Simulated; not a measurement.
**CsCl-type PaPb**

Method: PBEsol, scalar-relativistic; collinear spin; PAW, 420 eV, Γ-centred 8×8×8 mesh, 0.05 eV Gaussian smearing. The datasets are the program's generated set soft_2.

```cif
data_structure
_symmetry_space_group_name_H-M 'P 1'
_symmetry_Int_Tables_number 1
_cell_length_a 3.7465
_cell_length_b 3.7465
_cell_length_c 3.7465
_cell_angle_alpha 90.000
_cell_angle_beta 90.000
_cell_angle_gamma 90.000
_cell_volume 52.59
loop_
_atom_site_label
_atom_site_type_symbol
_atom_site_fract_x
_atom_site_fract_y
_atom_site_fract_z
_atom_site_occupancy
Pa1 Pa 0.00000 0.00000 0.00000 1
Pb1 Pb 0.50000 0.50000 0.50000 1
```

The structure was built from a prototype; whether the compound forms in it isn't claimed.

Magnetic state: ferromagnetic, site spin moments Pa 0.56; Pb 0.05 μB.

The cell above was scaled in volume, its shape and atoms being fixed by the lattice's symmetry. Energies are counted from the cell above.

```
V (Å³/atom)  ΔE (meV/atom)  P (GPa)  largest moment (μB)
      25.24           13.2      4.2                 0.52
      25.77            3.1      2.0                 0.54
      26.29            0.0      0.0                 0.56
      26.82              ?        ?                    ?
      27.35           11.4     -3.2                 0.68
```

(1) Fill in the withheld row.

(2) What do the points give for the equilibrium volume, the bulk modulus and its pressure derivative (third-order Birch–Murnaghan)?

Answers:

(1) ΔE (meV/atom): 3.0, P (GPa): -1.7, largest moment (μB): 0.60.

(2) V0 = 26.29 Å³/atom, B0 = 93 GPa, B0′ = 5.5.

B0·V0 = 93.0 GPa × 26.29 Å³ = 15.26 eV/atom sets the scale: near the minimum ΔE ≈ ½ B0 V0 x², with x = V/V0 − 1, and a pressure of 0.9 GPa squeezes the volume by about 1 %. At the ends of the curve: x = −4.0 % predicts 12.0 meV/atom and the run gives 13.2; x = +4.0 % predicts 12.4 meV/atom and the run gives 11.4. Compression costs more and expansion less than the parabola says, since the crystal stiffens as it shrinks; B0′ measures that.

The moment grows with the volume: wider spacing narrows the bands, and exchange then polarises them more fully.

Scalar-relativistic only: spin–orbit splittings of the heavy atoms' levels are missing. The run wasn't fully tested for a lower electronic state. Site moments are of spin, integrated over atomic spheres. Only parallel moments were tried, so the real magnetic order may be another. The run is a metal.

Run times: 5 of the runs behind this (inputs of 2 atoms) needed 4.9 to 7 s of wall time each (median 5.3 s), on 4 threads (processor not recorded). The program was a development build.
